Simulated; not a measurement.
**How far is this CoSi₂Ni from the hull?**

Computed with DFT PBE, scalar-relativistic, plane waves, PAW. Settings: cutoff 420 eV, Γ-centred meshes spaced at most about 0.3 Å⁻¹, and about 0.25 Å⁻¹ or finer for metals (2π included), Gaussian smearing. No spin polarisation.

Formation energies are uncorrected and refer to the elements' standard structures at the same level.

All energies are static (0 K, no zero-point motion). The k mesh leaves some 4 meV/atom of noise in the energy of each metallic cell.

The competitors are the elements and 15 reference phases of this chemical system (from databases or known types, among them Co2Si, Co3Si, CoSi, CoSi2, CoSi3, CoSi4Ni, CoSiNi, Si2Ni), relaxed at the same level; some compounds that the Crystallography Open Database lists (Si12Ni31) aren't among them, so the margin is a lower bound.

The candidate was reached from: Ni/Co ordered on a cell of SiNi.

```
Co Si Ni
1.0
     3.17572    0.00000    0.00000
     0.00000    5.20886    0.00000
     0.00000    0.00000    5.79044
Co Si Ni
2 4 2
Cartesian
  1.5879 1.2770 1.1250
  0.0000 3.9318 4.0202
  0.0000 2.2438 2.4692
  1.5879 2.9650 5.3644
  0.0000 4.8801 0.4171
  1.5879 0.3288 3.3124
  1.5879 3.8717 1.7791
  0.0000 1.3372 4.6744
```

The lowest competing mixture at this composition:

| phase | space group | source | share of atoms | ΔE_f (eV/atom) |
| --- | --- | --- | --- | --- |
| CoSi | P2_13 (No. 198) | Materials Project | 0.5000 | -0.606 |
| SiNi | Pnma (No. 62) | COD | 0.5000 | -0.505 |

Problem. What are the hull's energy here, the candidate's formation energy and its margin?

Solution. The hull lies at -0.555 eV/atom, the weighted sum of the last column. The candidate has -0.530 eV/atom, which is at least 25 meV/atom above it (26 meV/atom from unrounded values). The candidate matches no cell in the subsets of the Crystallography Open Database and the Materials Project at hand. Checks: no imaginary mode on a 2×1×1 q mesh.
